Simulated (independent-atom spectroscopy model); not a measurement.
**LiH₄BrO₂: X-ray fluorescence**

Material: LiH₄BrO₂, density 2.306 g/cm³ (from a cell in the Crystallography Open Database). Simulated primary fluorescence of a thick homogeneous sample (Sherman equation, xraylib cascade cross sections); no secondary enhancement or detector response. Only a fixed set of main lines is modelled (Kα, Kβ; from Sc Lℓ, Lη, Lα, Lβ1-4,6,15, Lγ1-3; from Gd Mα and Mβ, which are rough), and Siegbahn partners within 80 eV are merged at their weighted mean. Lines under 1 keV or 0.3 % are left out.

Conditions: 17.479 keV photons, incidence 90°, take-off 30° from the surface.

```csv
energy (keV),assignment,relative intensity,depth (μm)
11.908,"Br Kα1,2",100.0,48
13.290,"Br Kβ1,3",17.3,54
13.469,Br Kβ2,1.3,55
```

The depth is the 1/e sampling depth of each line in this geometry.

No peak is listed for Li, H, O: its lines are not excited, lie outside the range or fall under the cut.
